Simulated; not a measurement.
# Li₃Al: energy from the work of forces and stress

```yaml
crystal:
  lattice:
    - [-1.95151, 1.95151, 4.36765]
    - [1.95151, -1.95151, 4.36765]
    - [1.95151, 1.95151, -4.36765]
  atoms:
    - { symbol: Li, position: [0.75000, 0.25000, 0.50000] }
    - { symbol: Li, position: [0.25000, 0.75000, 0.50000] }
    - { symbol: Li, position: [0.50000, 0.50000, 0.00000] }
    - { symbol: Al, position: [0.00000, 0.00000, 0.00000] }
```

Theory: DFT PBEsol, scalar-relativistic, plane waves, PAW.

Settings: cutoff 420 eV, Γ-centred mesh 16×16×16 on the computed 4-atom cell, Gaussian smearing of 0.10 eV; no spin polarisation.

At the start the stress (GPa, compression positive, xx yy zz yz xz xy) is 0.14 0.14 -0.49 0.00 0.00 0.00 and all forces are under 0.005 eV/Å. Each variant moves atoms by u and then strains the cell by ε, so an atom ends at (r + u)(1 + ε); shears are tensor components, each standing twice in ε. The starting volume is 66.54 Å³.

Variant 1: strain (xx yy zz yz xz xy, %) -1.97 -1.97 -4.97 0.00 0.00 0.00. There the stress is 2.91 2.91 2.94 0.00 0.00 0.00 GPa.

Variant 2: strain (xx yy zz yz xz xy, %) 6.22 6.22 -2.78 0.00 0.00 0.00. There the stress is -2.12 -2.12 -2.09 0.00 0.00 0.00 GPa.

Problem. Estimate each change of free energy from forces and stresses by the trapezoid rule along the path (r + tu)(1 + tε), t from 0 to 1, and compare with the computed change.

Solution. The derivative of the energy along the path is −F·u(1 + tε) for the atoms and −V σ(1 + tε)⁻¹ : ε for the cell, with F, σ and V taken at t (σ positive in compression; 1 eV/Å³ = 160.2 GPa). Averaging t = 0 and t = 1 gives, in meV per atom:
```json
{"variant": "1", "work on atoms": "0.0", "work on cell": "11.9", "sum": "11.9", "computed": "11.3"}
{"variant": "2", "work on atoms": "0.0", "work on cell": "9.2", "sum": "9.2", "computed": "10.5"}
```

The rule is exact for a quadratic energy surface and overshoots a term ct³ by c/2, so the difference between the last two columns measures the net anharmonic part along the path (terms of opposite sign can cancel, and the finite basis adds a little): 5 to 12 % here.

Cost: 3 timed runs behind this (PBEsol single point; inputs of 4 atoms) needed 8.5 to 18 s of wall time each, on one thread (processor not recorded). Launch command: `dft run input.yaml --threads 1 --pin off --max-ram 1331MiB --backend cpu --events-out ev --progress --plain --runs-dir out`. The program was a development build.
